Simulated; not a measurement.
The start is a generated cell, C built in the lonsdaleite structure type. Cell shape, volume and atoms are optimised at zero target pressure with r2SCAN (plane waves to 500 eV, PAW, scalar-relativistic).

Input:
Input:
```yaml
crystal:
  lattice:
    - [2.5080001, 0, 0]
    - [-1.2540001, 2.1719918, 0]
    - [0, 0, 4.183]
  atoms:
    - { symbol: C, position: [0.33333333, 0.66666667, 0.05995] }
    - { symbol: C, position: [0.66666667, 0.33333333, 0.55995] }
    - { symbol: C, position: [0.66666667, 0.33333333, 0.94005] }
    - { symbol: C, position: [0.33333333, 0.66666667, 0.44005] }
basis: { ecutwfc: 500, ecutrho_ratio: 4, xc_grid: 4, fft_grid_basis: typed }
kpoints: { mp_grid: { grid: [15, 15, 8] } }
hamiltonian:
  xc: r2scan
  dispersion: none
  pseudopotentials: { kind: paw }
scf: { occupations: { method: fermi_dirac, width: 0.05 } }
relax: { f_tol: 0.01, max_steps: 100, cell: { stress_tol: 0.02 } }
output: { forces: true, stress: true }
```

Initial pressure: -2.6 GPa (negative: the cell is under tension)
Largest initial force: 0.81 eV/Å, on C1, C2, C3, C4 (atoms numbered as listed)
Outcome: The space group stays P6₃/mmc (No. 194) (the run could not lower it); the end is AFLOW prototype A_hP4_194_f (as in C), with 4 atoms in the primitive cell
Volume change: -0.7 %, from 5.70 to 5.66 Å³/atom
Shortest distances (start → end): The closest pairs of elements (up to four, under 3.6 Å), start → end: C–C 1.53 → 1.54 Å
Band gap at the end: 3.60 eV, indirect (valence top at Γ, conduction bottom at K) (no spin-orbit coupling)
Optimiser moves: 4

No spin polarisation in the result.

The run could not lose the symmetry of its start; a randomly shaken copy of 8 atoms returns to this structure.
